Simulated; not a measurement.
# MgCo$_{6}$P$_{4}$, a strained cell with displaced atoms

```xyz
11
Lattice="3.2464 5.7869 0.0406 -3.1507 5.7316 0.0141 0.0136 0.0161 3.3957" Properties=species:S:1:pos:R:3 pbc="T T T"
Co   -1.2589    8.4536    0.0462
Co    1.2940    8.5143    0.0545
Co    0.0489    6.1669    0.1118
Co   -1.1175    4.5809    1.6663
Co    1.3044    4.5741    1.6691
Co   -0.0241    2.2414    1.6755
Mg   -3.1046    5.6700    0.0856
P     1.4642    6.8336    1.7973
P    -1.2515    6.7472    1.7988
P    -0.0197    9.3571    1.7465
P     0.1054    3.8653    3.3270
```

The numbers come from plane-wave PAW DFT: revPBE, no spin polarisation, 420 eV, 3×3×5 (shifted by 0.5, 0.5, 0.5 steps) k points, gaussian occupations (width 0.0168 eV). Nothing was relaxed.

(1) What is the formation energy?

(2) Is the cell too large or too small?

(3) What happens at the Fermi level?

(4) Which atom feels the largest force, and which way?

Origin: a strained cell with displaced atoms, so it need not be a known compound. Caveats: no spin polarisation, so a magnetic state may lie lower; the k mesh is coarse if the cell is a metal; atoms or cell far from equilibrium; forces of this functional can be a tenth off on these datasets.

Answers

(1) -0.52 eV an atom against the elements' usual phases (free molecules for gases, crystals otherwise, with no correction for O₂ or N₂), so it is bound against them; other compounds may still compete. Relaxing would lower it.

(2) The pressure is 6.5 GPa (compression positive), so with the atoms held at these fractions the cell would first expand; the forces are large, so a full relaxation may end otherwise. The principal stresses 0.3, 5.0, 14.2 GPa differ, so its shape would change too.

(3) It is a metal, with about 6.8 states/eV a cell as the mean within 0.25 eV of the Fermi level, mostly Co d (82 %).

(4) The largest is on P10: 2.29 eV/Å, components (2.24, -0.44, -0.02). It makes 164° with the line to a nearest neighbour, Co5 at 2.06 Å, pointing away from it.

Time and hardware: the run behind this (11 atoms in its input) took 36 s (wall time) on 2 threads (processor not recorded). The program was a development build.
